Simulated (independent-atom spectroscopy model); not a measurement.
Model calculation of the angle-resolved photoelectron peak ratio of a uniform film on a substrate, with effective attenuation lengths from TPP-2M inelastic mean free paths (nominal band gaps) corrected for elastic scattering by the single-scattering albedo, Dirac-Hartree-Slater cross sections, magic-angle geometry in the dipole approximation. Angles are from the surface normal. Film Sn (6.9 g/cm³) on MgO (3.58 g/cm³), photon energy 9251.7 eV, peaks Sn 2p3/2 (film) and Mg 1s (substrate).

Attenuation lengths: 7.89 nm for the film peak in the film, 11.3 nm for the substrate peak in the film and 12.8 nm in the substrate.

Task: The model is R = R∞·[1 − exp(−d/(L_f cos θ))]/exp(−d/(L_s cos θ)), with L_f and L_s the lengths of the film and substrate peaks in the film, and R∞ = 4.955 the ratio of the two bulk signals. How thick is the film?

| emission angle (°) | film/substrate ratio |
| --- | --- |
| 0 | 0.344 |
| 10 | 0.349 |
| 20 | 0.366 |
| 30 | 0.398 |
| 40 | 0.451 |
| 45 | 0.489 |
| 50 | 0.539 |
| 55 | 0.606 |

Result: d = 0.54 nm. At normal emission 1 − exp(−d/L_f) = 0.0662 and exp(−d/L_s) = 0.953, which gives R ≈ 0.344.
